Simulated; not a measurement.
**CmHg (NaTl-type structure)**

The computed numbers are results of PBEsol, scalar-relativistic (collinear spin) in a plane-wave PAW code at 420 eV, 8×8×8 k-mesh, Gaussian smearing of 0.05 eV; PAW files: the program's generated set soft_2.

```
Cm Hg
1.0
     0.00000    3.65129    3.65129
     3.65129    0.00000    3.65129
     3.65129    3.65129    0.00000
Cm Hg
2 2
Direct
  0.75000 0.75000 0.75000
  0.50000 0.50000 0.50000
  0.00000 0.00000 0.00000
  0.25000 0.25000 0.25000
```

The start was a prototype's sites filled with these elements, not a measured cell.

Magnetic state: ferromagnetic, site spin moments Cm 6.65 μB.

Q: Which orbitals carry the states at the Fermi level, and how many states are there?

A: Within 0.1 eV of it: Cm 5f 52 %, Cm 6d 36 % (shares among the projected shells; no valence p shell of Cm is among them). The density of states at the Fermi level is about 4.3 states/eV per cell, averaged over 0.3 eV.

Density of states (tetrahedra, averaged over 0.3 eV; states/eV per cell of 4 atoms; energy in eV from the Fermi level; projections on Löwdin-orthogonalised atomic orbitals, summed over sites):

```csv
E,total,Cm 5f up,Cm 5f down,Cm 6d up,Hg 5d down,Cm 6d down
-7.60,12.6,0.0,0.0,0.2,6.1,0.2
-7.30,12.0,0.0,0.0,0.1,6.1,0.1
-7.00,14.1,0.0,0.0,0.1,6.9,0.1
-6.70,0.8,0.0,0.0,0.0,0.2,0.0
-6.40,0.9,0.0,0.0,0.1,0.1,0.0
-6.10,1.2,0.0,0.0,0.1,0.1,0.1
-5.80,1.5,0.0,0.0,0.2,0.1,0.1
-5.50,1.0,0.0,0.0,0.1,0.1,0.2
-5.20,1.0,0.0,0.0,0.3,0.0,0.1
-4.90,1.7,0.0,0.0,0.3,0.1,0.2
-4.60,1.4,0.0,0.0,0.2,0.1,0.3
-4.30,0.9,0.1,0.0,0.1,0.0,0.2
-4.00,0.6,0.1,0.0,0.1,0.0,0.1
-3.70,0.5,0.1,0.0,0.1,0.0,0.1
-3.40,6.0,4.9,0.0,0.4,0.0,0.1
-3.10,18.0,17.0,0.0,0.6,0.0,0.1
-2.80,21.5,20.7,0.0,0.4,0.0,0.0
-2.50,3.4,2.1,0.0,0.3,0.0,0.2
-2.20,2.1,0.3,0.0,0.4,0.0,0.4
-1.90,2.0,0.2,0.0,0.7,0.0,0.3
-1.60,3.4,0.2,0.1,1.0,0.0,1.1
-1.30,2.5,0.1,0.2,0.6,0.0,0.9
-1.00,1.5,0.0,0.2,0.4,0.0,0.5
-0.70,0.8,0.0,0.1,0.3,0.0,0.2
-0.40,2.5,0.1,0.5,0.9,0.0,0.3
-0.10,4.5,0.1,1.7,1.2,0.0,0.5
0.20,9.8,0.1,6.2,1.6,0.0,1.2
0.50,16.4,0.1,12.1,2.0,0.1,1.1
0.80,19.1,0.0,15.5,1.8,0.1,0.8
1.10,6.8,0.0,4.0,1.6,0.0,0.4
1.40,5.2,0.0,2.2,1.1,0.0,0.9
1.70,3.7,0.0,0.9,0.6,0.0,1.6
2.00,4.5,0.0,0.7,1.1,0.0,1.7
2.30,4.7,0.0,0.4,1.2,0.0,1.5
2.60,3.2,0.0,0.3,0.7,0.0,1.2
2.90,1.7,0.0,0.1,0.5,0.0,0.6
3.20,3.3,0.0,0.2,0.6,0.0,1.3
3.50,2.5,0.0,0.2,0.5,0.0,1.1
3.80,1.9,0.0,0.1,0.8,0.0,0.5
4.10,2.3,0.0,0.1,1.0,0.0,0.5
4.40,2.4,0.0,0.1,1.0,0.0,0.5
4.70,2.3,0.0,0.0,0.9,0.0,0.5
5.00,2.4,0.0,0.1,0.6,0.0,0.7
5.30,3.5,0.0,0.1,0.6,0.0,1.0
5.60,3.2,0.0,0.1,0.5,0.0,1.0
5.90,2.7,0.0,0.0,0.5,0.0,0.8
```

Without a U the 5f levels of Cm lie too near the Fermi level, so their share of the states there, and what hangs on it, is overstated. For elements this heavy, spin–orbit coupling would shift levels and gaps; it isn't included here. The program found that the saved state from which it went on wasn't the lowest. Site moments are of spin, integrated over atomic spheres. No antiparallel order was tried.

Time and hardware: the run behind this (4 atoms in its input, 2 SCF iterations) took 42 s of wall time on 4 threads (processor not recorded). Command: `dft run input.yaml --threads 4 --pin off --max-ram 4096MiB --backend cpu --events-out ev --progress --plain --runs-dir out`. The program was a development build.
